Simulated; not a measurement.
Q: Each is relaxed and computed with an electronic-structure code at the r²SCAN level (PAW). Which is the only metal?
(A) BAs, Pm-3n (B on 6c, As on 6d)
(B) Ta2O5, Pmmn (Ta on 4e, O on 4e, O on 4e, O on 2a)
(C) GaAs, P4_2/mnm (Ga on 4g, As on 4f)
(D) TaAs, I4_1md (Ta on 4a, As on 4a)

A: D, TaAs, I4_1md (Ta on 4a, As on 4a). TaAs: metal; Ta2O5: gap 2.87 eV (indirect); GaAs: gap 1.00 eV (indirect); BAs: gap 0.61 eV (indirect). Typed or built starts, not in the databases checked: GaAs, P4_2/mnm (Ga on 4g, As on 4f); BAs, Pm-3n (B on 6c, As on 6d). Not the usual ambient phase: GaAs, P4_2/mnm (Ga on 4g, As on 4f); BAs, Pm-3n (B on 6c, As on 6d). Standing as an ambient phase not checked: Ta2O5, Pmmn (Ta on 4e, O on 4e, O on 4e, O on 2a). All cells were relaxed under the symmetry of their starts (and spin orders); stability against distortions was not tested throughout. Rows with no word on spin ran without spin polarisation. Scalar-relativistic: spin–orbit coupling is off unless named, which matters more the heavier the elements.

Potentials: the later of the program's two PAW sets.
